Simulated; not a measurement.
Input:

Input:
```yaml
crystal:
  lattice:
    - [5.6493419428, 0.0, 0.0]
    - [0.0, 5.6493419428, 0.0]
    - [0.0, 0.0, 5.6493419428]
  atoms:
    - { symbol: Ru, position: [0.0, 0.5, 0.5] }
    - { symbol: Ru, position: [0.5, 0.5, 0.0] }
    - { symbol: Ru, position: [0.5, 0.0, 0.5] }
    - { symbol: Ru, position: [0.0, 0.0, 0.0] }
    - { symbol: S, position: [0.3866789912, 0.1133210088, 0.8866789912] }
    - { symbol: S, position: [0.6133210088, 0.8866789912, 0.1133210088] }
    - { symbol: S, position: [0.1133210088, 0.8866789912, 0.3866789912] }
    - { symbol: S, position: [0.8866789912, 0.1133210088, 0.6133210088] }
    - { symbol: S, position: [0.8866789912, 0.3866789912, 0.1133210088] }
    - { symbol: S, position: [0.1133210088, 0.6133210088, 0.8866789912] }
    - { symbol: S, position: [0.6133210088, 0.6133210088, 0.6133210088] }
    - { symbol: S, position: [0.3866789912, 0.3866789912, 0.3866789912] }
kpoints:
  mp_grid: { grid: [5, 5, 5] }
  band_path:
    path:
      - [[0.0, 0.0, 0.0], [0.0, 0.5, 0.0], [0.5, 0.5, 0.0], [0.0, 0.0, 0.0], [0.5, 0.5, 0.5], [0.0, 0.5, 0.0]]  # Γ-X-M-Γ-R-X
      - [[0.5, 0.5, 0.5], [0.5, 0.5, 0.0], [0.5, 0.0, 0.0]]  # R-M-X_1
      - [VBM, CBM]
    npoints: 16
basis: { xc_grid: 2 }
hamiltonian:
  xc: pbe
  pseudopotentials: { paw: { folder: ./paw }, kind: paw }
scf:
  n_extra_bands: 24
  convergence: { dr2_threshold: 0.0000000001 }
  occupations: { method: fixed }
checkpoint: { write: static.run }
output:
  forces: true
  stress: true
  eigenvalues: true
  cutoff_correction: 700 eV
  dos:
    e_range: [-15.0, 12.0]
    de: 0.05
    nscf_kmesh: { grid: [8, 8, 8] }
    projected: { site_lists: { cell: [Ru, S] } }
```

Output (shortened):

```
Pseudopotential: Ru, paw, valence charge 16
Pseudopotential: S, paw, valence charge 6
Functional definition: PBE
Crystal: 12 atoms, lattice volume = 180.299 Å³
Basis set: ecut = 420 eV, 3575 PW (Γ), exchange–correlation on 80×80×80 points (8 copies of the dense FFT grid, shifted against one another)
Bands: 80, of which v1, the nominal top of the filled ones, is band 56 counted from 1 (55 counted from 0)
Symmetry: 24 space group operations
Space group: Pa-3 (ITA 205), of the structure as read, at distance tolerance 5.6e-5 Å
k-points: 11 of 125
SCF iter   1: F=—  HF=-30738.916679 eV  |F-HF|=—  |Δ(HF+E_count)|=         —  Δρ=6.74e-2  dr2=3.36e0  ethr=3.10e-3  ⟨swp⟩=5.0  Hψ=3213  notcnv=0  defer=229
preconditioner: auto → Resta (q_TF=auto, 2.520 Å⁻¹)
SCF iter   2: F=—  HF=-30738.381544 eV  |F-HF|=—  |Δ(HF+E_count)|=   5.35e-1  Δρ=3.70e-2  dr2=1.16e0  ethr=3.00e-3  ⟨swp⟩=2.0  Hψ=1043  notcnv=0  defer=227
SCF iter   3: F=—  HF=-30738.243774 eV  |F-HF|=—  |Δ(HF+E_count)|=   1.38e-1  Δρ=1.33e-2  dr2=4.71e-1  ethr=1.04e-3  ⟨swp⟩=2.1  Hψ=1140  notcnv=0  defer=235
SCF iter   4: F=—  HF=-30738.173748 eV  |F-HF|=—  |Δ(HF+E_count)|=   7.00e-2  Δρ=2.84e-3  dr2=1.19e-2  ethr=4.20e-4  ⟨swp⟩=2.5  Hψ=1389  notcnv=0  defer=232
SCF iter   5: F=—  HF=-30738.176228 eV  |F-HF|=—  |Δ(HF+E_count)|=   2.48e-3  Δρ=1.03e-3  dr2=1.69e-3  ethr=1.06e-5  ⟨swp⟩=2.8  Hψ=1314  notcnv=0  defer=240
SCF iter   6: F=—  HF=-30738.176071 eV  |F-HF|=—  |Δ(HF+E_count)|=   1.57e-4  Δρ=2.01e-4  dr2=6.51e-5  ethr=1.51e-6  ⟨swp⟩=2.4  Hψ=1163  notcnv=0  defer=240
SCF iter   7: F=—  HF=-30738.175840 eV  |F-HF|=—  |Δ(HF+E_count)|=   2.31e-4  Δρ=3.37e-5  dr2=1.54e-6  ethr=5.81e-8  ⟨swp⟩=2.4  Hψ=1283  notcnv=0  defer=182
SCF iter   8: F=—  HF=-30738.175839 eV  |F-HF|=—  |Δ(HF+E_count)|=   9.95e-7  Δρ=7.58e-6  dr2=9.48e-8  ethr=1.38e-9  ⟨swp⟩=2.0  Hψ=1226  notcnv=0  defer=182
SCF iter  10: F=-30738.175839 eV  HF=-30738.175839 eV  |F-HF|=2.91e-11  |Δ(HF+E_count)|=   1.82e-9  Δρ=2.07e-7  dr2=4.86e-11  ethr=1.00e-12  ⟨swp⟩=15.5  Hψ=6656  notcnv=0
SCF 1 converged in 10 iterations: F = -30738.175839 eV  dr2 = 4.86e-11
NSCF: frozen V_eff on 24 k-points
NSCF: frozen V_eff on 24 k-points
NSCF: frozen V_eff on 24 k-points
NSCF: frozen V_eff on 24 k-points
NSCF: frozen V_eff on 21 k-points
NSCF: frozen V_eff on 4 k-points
NSCF: frozen V_eff on 24 k-points
NSCF: frozen V_eff on 7 k-points
NSCF: frozen V_eff on 11 k-points
NSCF: frozen V_eff on 14 k-points
NSCF: frozen V_eff on 6 k-points
NSCF: frozen V_eff on 11 k-points
NSCF: frozen V_eff on 11 k-points
NSCF: frozen V_eff on 3 k-points
NSCF: frozen V_eff on 131 k-points
NSCF: frozen V_eff on 45 k-points
SCF converged after 10 iterations
Free energy (F): -30738.175839 eV
Harris-Foulkes:  -30738.175839 eV  (|F-HF|=2.91e-11)
Internal energy: -30738.175839 eV  (E = F + TS)
E sigma→0 (E₀):  -30738.175839 eV
Estimated correction to a cutoff of 700 eV: -0.022013 eV
Fermi energy:    12.972179 eV
--- Per-component energies (eV) ---
  E_band       = -535.692039
  E_kinetic    = 2704.235782
  E_local      = -8321.608354  (includes V_loc(G=0)·N_el)
  E_nonlocal   = 1928.587928
  E_hartree    = 2955.099884
  E_xc         = -1395.809800
  E_vxc        = -1528.648194  (∫ρ·V_xc dr)
  E_paw        = -18878.189984  (= ΣΔE_a)
  E_vpaw       = -1228.461366  (= ΣTr[D̂ρ^β])
  E_aug_tail   = 0.002680  (compensation charges beyond the density's cutoff)
  E_ewald      = -9730.493976
  E_smearing   =  0.000000  (= −TS)
  E_closure    = 0.000000  (closes the sum)
  Σ components = -30738.175839   (vs F -30738.175839, Δ=0.00e0)
  [band-id]    e_kinetic+e_local+e_nonlocal+2·e_hartree+e_vxc+e_vpaw+e_augmentation_tail = -535.691755   (vs E_band -535.692039, Δ=2.84e-4)
--- Forces (eV/Å), atoms counted from 1 ---
  atom   1  Ru     0.00000000     0.00000000     0.00000000
  atom   2  Ru     0.00000000     0.00000000     0.00000000
  atom   3  Ru     0.00000000     0.00000000     0.00000000
  atom   4  Ru     0.00000000     0.00000000     0.00000000
  atom   5  S     -0.00116382     0.00116382    -0.00116382
  atom   6  S      0.00116382    -0.00116382     0.00116382
  atom   7  S      0.00116382    -0.00116382    -0.00116382
  atom   8  S     -0.00116382     0.00116382     0.00116382
  atom   9  S     -0.00116382    -0.00116382     0.00116382
  atom  10  S      0.00116382     0.00116382    -0.00116382
  atom  11  S      0.00116382     0.00116382     0.00116382
  atom  12  S     -0.00116382    -0.00116382    -0.00116382
  max |Σ_I F_I| component: 2.60e-18 eV/Å
--- Stress (GPa, compression-positive) ---
       -0.007710       0.000000       0.000000
        0.000000      -0.007710       0.000000
        0.000000       0.000000      -0.007710
  P = ⅓ Tr σ = -0.0077 GPa (-0.077 kbar)
--- Band table (eV; the first three rows and the last of 11) ---
  k-point 0: bands = ["-58.8537", "-58.8528", "-58.8528", "-58.8528", "-28.9802", "-28.9802", "-28.9802", "-28.9713", "-28.9713", "-28.9684", "-28.9684", "-28.9684", "-28.7534", "-28.7504", "-28.7504", "-28.7504", "-3.0317", "-1.5564", "-1.5564", "-1.5564", …
  k-point 1: bands = ["-58.8536", "-58.8529", "-58.8528", "-58.8528", "-28.9793", "-28.9793", "-28.9793", "-28.9722", "-28.9711", "-28.9692", "-28.9692", "-28.9687", "-28.7532", "-28.7507", "-28.7505", "-28.7505", "-2.8996", "-1.6931", "-1.5068", "-1.5033", …
  k-point 2: bands = ["-58.8534", "-58.8531", "-58.8528", "-58.8528", "-28.9776", "-28.9775", "-28.9771", "-28.9744", "-28.9710", "-28.9709", "-28.9703", "-28.9694", "-28.7525", "-28.7515", "-28.7506", "-28.7506", "-2.5398", "-2.0723", "-1.4179", "-1.4139", …
  k-point 10: bands = ["-58.8531", "-58.8530", "-58.8530", "-58.8530", "-28.9797", "-28.9790", "-28.9790", "-28.9785", "-28.9687", "-28.9687", "-28.9679", "-28.9679", "-28.7514", "-28.7512", "-28.7511", "-28.7511", "-1.7614", "-1.5500", "-1.5429", "-1.5429", …
```

Cost: about 2.7 core-minutes (a rough figure) on shared cores.

The cell was relaxed with PBE under the symmetry of its start. The run is not spin-polarised. Scalar-relativistic: spin–orbit coupling is off unless named, which matters more the heavier the elements.

Potentials: the earlier of the program's two PAW sets.

The program is a plane-wave DFT code.
